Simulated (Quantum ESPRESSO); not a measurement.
Rb₃InCl₆, space group I4/mmm (No. 139):

```xyz
10
Lattice="0.0000 5.5091 5.6760 5.5091 0.0000 5.6760 5.5091 5.5091 0.0000" Properties=species:S:1:pos:R:3 pbc="T T T"
Rb     8.2636     8.2636     8.5140
Rb     2.7545     2.7545     2.8380
Rb     5.5091     5.5091     5.6760
In     0.0000     0.0000     0.0000
Cl     2.5074     5.5091     5.6760
Cl     8.5107     5.5091     5.6760
Cl     5.5091     2.5074     5.6760
Cl     5.5091     8.5107     5.6760
Cl     5.5091     5.5091     2.5630
Cl     5.5091     5.5091     8.7890
```
The cell was made here from a computed Materials Project entry: strained by +2 % along the cube axis and by -1 % across it, atoms relaxed (PBE without dispersion, pw.x of a modified build of Quantum ESPRESSO, symmetry kept). The parent is Rb3InCl6 in Fm-3m; whether this form has been observed was not checked. Stability against distortions was not tested.

```tsv
site	Wyckoff letter	site symmetry
Rb1	d	-4m2
Rb2	b	4/mmm
In	a	4/mmm
Cl1	h	m2m
Cl2	e	4mm
```

Cores are frozen. Against all-electron runs on small test molecules, this scheme's |Vzz| missed by −17 % on In, −3 to −9 % on Cl. Rb had no test against all-electron runs. Spin–orbit coupling is left out, a limit on In.

Task: Where does symmetry force the field gradient to vanish or to be axial, and what does PBE PAW (JTH datasets; density from pw.x of Quantum ESPRESSO, gradients reconstructed from it by a script) give?

Result: 
```json
[
 {"site": "Rb1", "by symmetry": "axial, η = 0 (an axis of order 3 or more)", "Vzz (a.u.)": "under 0.02", "η_Q": "–"},
 {"site": "Rb2", "by symmetry": "axial, η = 0 (an axis of order 3 or more)", "Vzz (a.u.)": "0.142", "η_Q": "0.00"},
 {"site": "In", "by symmetry": "axial, η = 0 (an axis of order 3 or more)", "Vzz (a.u.)": "0.299", "η_Q": "0.00"},
 {"site": "Cl1", "by symmetry": "η is free", "Vzz (a.u.)": "1.110", "η_Q": "0.04"},
 {"site": "Cl2", "by symmetry": "axial, η = 0 (an axis of order 3 or more)", "Vzz (a.u.)": "1.035", "η_Q": "0.00"}
]
```
